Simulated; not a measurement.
An input:

Input:
```yaml
crystal:
  lattice:
    - [6.5719363463, 1.5876576445, 0.0]
    - [-6.5719363463, 1.5876576445, 0.0]
    - [-2.202414245, 0.0, 5.2300183272]
  atoms:
    - { symbol: S, position: [0.8581061499, 0.1418938501, 0.1772820584] }
    - { symbol: S, position: [0.392583156, 0.607416844, 0.7107687422] }
    - { symbol: S, position: [0.607416844, 0.392583156, 0.2892312578] }
    - { symbol: S, position: [0.1418938501, 0.8581061499, 0.8227179416] }
    - { symbol: W, position: [0.2436387445, 0.7563612555, 0.2952430925] }
    - { symbol: W, position: [0.7563612555, 0.2436387445, 0.7047569075] }
kpoints:
  mp_grid: { grid: [13, 13, 8] }
basis: { xc_grid: 2 }
hamiltonian:
  xc: pbesol
  pseudopotentials: { paw: { folder: ./paw }, kind: paw }
scf:
  occupations: { method: gaussian, width: 0.05 }
relax:
  f_tol: 0.002
  max_steps: 60
  cell: { stress_tol: 0.015 }
output: { eigenvalues: true }
```

Question: How many symmetry operations and irreducible k-points will the run report?

Answer: 4 operations, 371 of 1352 k-points.

Question: With a cutoff of 420 eV, how many plane waves at Γ?

Answer: 2157.

It took roughly 7 core-minutes on shared server cores.

Space group C2/m. The start of the workflow was typed in or built on a structure type; neither database checked (COD, Materials Project) lists it. It is not the phase usual at ambient conditions (space group No. 194). Symmetry was held in the PBEsol relaxation; its stability against distortions is not shown here. The run is not spin-polarised. A crystal of weakly bound layers computed without a dispersion correction: the cell and the soft elastic constants depend strongly on that. Spin–orbit coupling is left out wherever it is not named.

Potentials: the earlier of the program's two PAW sets. The files were generated under PBE; for other functionals the program regenerates the frozen cores, and for LDA and PBEsol the local potential too.

The program is a plane-wave DFT code.
